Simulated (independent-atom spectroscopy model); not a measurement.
Calculated by the mixture rule from the Elam, Ravel and Sieber tables (narrow beam). Densities come from database cells, mostly DFT-relaxed, and some compounds are hypothetical. Photon energy 300 keV.

Q: Which material comes closest to a target of 0.20 for μ/ρ (cm²/g)?
A. Ta₃Re (17.838 g/cm³)
B. Dy₂SnS₅ (5.972 g/cm³)
C. Ba₂DyCu₃O₇ (6.883 g/cm³)
D. Ni₄Mo₆CN (9.301 g/cm³)
E. V₆Ga₅ (6.958 g/cm³)

A: B. The values are V₆Ga₅ 0.1081; Ni₄Mo₆CN 0.1306; Ba₂DyCu₃O₇ 0.1714; Dy₂SnS₅ 0.1988; Ta₃Re 0.3198.
